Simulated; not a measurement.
ZrSiO$_{4}$ in space group I4_1/amd (No. 141; Zr on 4a, Si on 4b, O on 16h) under volume change, PBE in a plane-wave PAW code, shape and atoms relaxed at each volume.

| V (Å³/atom) | E − E(relaxed) (meV/atom) | P (GPa) | gap on the k-mesh (eV) |
|---|---|---|---|
| 10.183 | 68.7 | 23.95 | 5.15 |
| 10.519 | 28.7 | 14.54 | 4.96 |
| 10.855 | ___ | ___ | ___ |
| 11.190 | 0.0 | 0.01 | 4.60 |
| 11.526 | 5.9 | -5.44 | 4.44 |
| 11.862 | 22.1 | -9.84 | 4.28 |
| 12.198 | ___ | ___ | ___ |

Task: Some entries are withheld; supply them.

Result: 
- 10.855, E − E(relaxed) (meV/atom): 6.7
- 10.855, P (GPa): 6.63
- 10.855, gap on the k-mesh (eV): 4.78
- 12.198, E − E(relaxed) (meV/atom): 46.4
- 12.198, P (GPa): -13.23
- 12.198, gap on the k-mesh (eV): 4.10

Task: What does a third-order Birch–Murnaghan fit give for V₀, B₀ and B′?

Result: V₀ = 11.19 Å³/atom, B₀ = 196 GPa, B′ = 5.5.

Task: How does the gap respond to pressure near equilibrium?

Result: dE_g/d ln V ≈ -5.8 eV, so dE_g/dP = −(dE_g/d ln V)/B₀ ≈ 29 meV/GPa (for the gap sampled on this mesh).

Symmetry was held in the PBE relaxation. No spin polarisation was allowed. Scalar-relativistic: spin–orbit coupling is off unless named, which matters more the heavier the elements.

Potentials: the later of the program's two PAW sets.
